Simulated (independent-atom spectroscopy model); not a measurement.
Data sheet for YbTlS₂ from an independent-atom model

Density 7.489 g/cm³ (from a DFT-relaxed cell); formula mass 442 g/mol; mass fractions Yb 39.2 %, Tl 46.3 %, S 14.5 %.

**Photoelectron survey.** Peak areas are calculated for a homogeneous solid (computed cross sections, dipole angular factors, TPP-2M paths, tabulated binding energies of the elements, no chemical shifts). The TPP-2M gap parameter is set to 0, which shortens the paths if the solid is an insulator. At this photon energy non-dipole terms are ignored and TPP-2M is extrapolated. Listed are full shells bound by more than 14 eV, with kinetic energy above 150 eV and area above 1 % of the strongest (a doublet is listed only if both partners pass the cuts on binding and kinetic energy, and then whole if its stronger partner passes 1 %); Auger lines and the 2s levels of N, O and F are left out, and shallow levels are bands in real solids.

Conditions: photon energy 5414.7 eV, 54.7° between source and analyser.

Peaks as binding energy (eV) (assignment, relative intensity): 24.1 (Yb 5p3/2, 2.1), 30.3 (Yb 5p1/2, 1.3), 52.0 (Yb 5s, 1.4), 73.5 (Tl 5p3/2, 5.2), 94.6 (Tl 5p1/2, 2.8), 117.8 (Tl 4f7/2, 5.5), 122.2 (Tl 4f5/2, 4.4), 136.0 (Tl 5s, 2.6), 162.5 (S 2p3/2, 1.2), 163.6 (S 2p1/2, 0.63), 182.4 (Yb 4d5/2, 12.8), 191.2 (Yb 4d3/2, 9.5), 230.9 (S 2s, 5.4), 339.7 (Yb 4p3/2, 16.7), 385.0 (Tl 4d5/2, 27.3), 388.7 (Yb 4p1/2, 9.2), 405.7 (Tl 4d3/2, 20.3), 480.5 (Yb 4s, 7.9), 609.5 (Tl 4p3/2, 26.1), 720.5 (Tl 4p1/2, 13.4), 846.2 (Tl 4s, 10.5), 1528.0 (Yb 3d5/2, 57.9), 1576.0 (Yb 3d3/2, 42.0), 1950.0 (Yb 3p3/2, 56.1), 2173.0 (Yb 3p1/2, 28.3), 2389.0 (Tl 3d5/2, 100.0), 2398.0 (Yb 3s, 20.0), 2472.0 (S 1s, 54.0), 2485.0 (Tl 3d3/2, 72.2), 2957.0 (Tl 3p3/2, 62.7), 3416.0 (Tl 3p1/2, 25.6), 3704.0 (Tl 3s, 15.5).

**X-ray fluorescence.** Calculated with the Sherman equation for a thick sample under monochromatic light: primary fluorescence only, ideal detector. Only a fixed set of main lines is modelled (Kα, Kβ; from Sc Lℓ, Lη, Lα, Lβ1-4,6,15, Lγ1-3; from Gd Mα and Mβ, which are rough), and Siegbahn partners within 80 eV are merged at their weighted mean. Lines under 1 keV or 0.3 % are left out.

Conditions: 15 keV photons, incidence 45°, take-off 45° from the surface.

| energy (keV) | assignment | relative intensity | depth (μm) |
| --- | --- | --- | --- |
| 1.522 | Yb Mα1,2 | 1.3 | 0.54 |
| 2.270 | Tl Mα1,2 | 2.6 | 0.53 |
| 2.307 | S Kα1,2 | 0.33 | 0.55 |
| 2.362 | Tl Mβ | 1.7 | 0.58 |
| 6.545 | Yb Lℓ | 1.5 | 2.3 |
| 7.411 | Yb Lα1,2 | 41.7 | 2.9 |
| 7.580 | Yb Lη | 0.69 | 3.0 |
| 8.313 | Yb Lβ4 | 4.9 | 3.4 |
| 8.402 | Yb Lβ1 | 30.2 | 3.5 |
| 8.456 | Yb Lβ6 | 0.53 | 3.5 |
| 8.537 | Yb Lβ3 | 6.7 | 3.6 |
| 8.757 | Yb Lβ2,15 | 9.1 | 3.7 |
| 8.953 | Tl Lℓ | 5.2 | 3.0 |
| 9.780 | Yb Lγ1 | 5.3 | 3.4 |
| 10.121 | Yb Lγ2,3 | 2.6 | 3.2 |
| 10.172 | Tl Lα2 | 11.2 | 3.2 |
| 10.268 | Tl Lα1 | 100.0 | 3.3 |
| 10.994 | Tl Lη | 2.1 | 3.5 |
| 11.812 | Tl Lβ6 | 1.7 | 3.8 |
| 12.213 | Tl Lβ1 | 87.2 | 4.0 |
| 12.269 | Tl Lβ2,15 | 25.8 | 4.0 |
| 14.291 | Tl Lγ1 | 18.1 | 4.1 |

The depth is the 1/e sampling depth of each line in this geometry.

**X-ray optical constants.** Calculated from Henke scattering factors for independent atoms, n = 1 − δ + iβ; rough below about 100 eV and near edges. The attenuation length counts photoabsorption alone, and no critical angle is given where β exceeds 0.3 δ.

```tsv
hν (eV)	δ	β	attenuation length (μm)	critical angle (°)
71	4.811e-02	4.654e-02	0.0299	–
91.84	3.332e-02	2.361e-02	0.0455	–
448	2.976e-03	2.268e-03	0.0971	–
524	2.432e-03	1.606e-03	0.117	–
524.9	2.427e-03	1.600e-03	0.117	–
1253.6	5.559e-04	1.550e-04	0.508	1.91
2230	1.848e-04	5.953e-05	0.743	–
2293.2	1.714e-04	5.406e-05	0.796	–
4510.8	6.025e-05	1.211e-05	1.81	0.629
22162.9	2.612e-06	1.531e-07	29.1	0.131
```

The total electron density is 1.87 per Å³.
